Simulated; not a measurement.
SiC (rock salt), relaxed and computed with several functionals (plane waves, PAW).

```tsv
functional	a (Å)	ΔH_f (eV/atom)	B₀ by P(V) fit (GPa)
r²SCAN	4.028	0.53	266
PBEsol	4.033	0.39	257
PBE	4.055	0.53	244
```

Not the usual ambient phase: SiC, rock salt. All cells were relaxed under the symmetry of their starts (and spin orders); stability against distortions was not tested throughout.

Potentials: the earlier of the program's two PAW sets. The files were generated under PBE; for other functionals the program regenerates the frozen cores, and for LDA and PBEsol the local potential too.

The program is a plane-wave DFT code.

Formation energies count from the lowest solids of the elements computed at the same level, not from gases.
